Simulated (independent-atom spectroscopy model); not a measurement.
Calculated: angle-resolved photoelectron peak ratio of a uniform film on a substrate, with effective attenuation lengths from TPP-2M inelastic mean free paths (nominal band gaps) corrected for elastic scattering by the single-scattering albedo, Dirac-Hartree-Slater cross sections, magic-angle geometry in the dipole approximation. Angles are from the surface normal. Film WS₂ (7.42 g/cm³) on InP (4.81 g/cm³), photon energy 5414.7 eV, peaks W 3d5/2 (film) and In 2p3/2 (substrate).

Attenuation lengths: 4.46 nm for the film peak in the film, 2.31 nm for the substrate peak in the film and 2.98 nm in the substrate.

Task: The model is R = R∞·[1 − exp(−d/(L_f cos θ))]/exp(−d/(L_s cos θ)), with L_f and L_s the lengths of the film and substrate peaks in the film, and R∞ = 0.8220 the ratio of the two bulk signals. How thick is the film?

```
emission angle (°)  film/substrate ratio
                 0                 0.326
                10                 0.333
                20                 0.356
                30                 0.400
                40                 0.480
                45                 0.542
                50                 0.631
                55                 0.761
```

Result: d = 1.2 nm. At normal emission 1 − exp(−d/L_f) = 0.236 and exp(−d/L_s) = 0.595, which gives R ≈ 0.326.
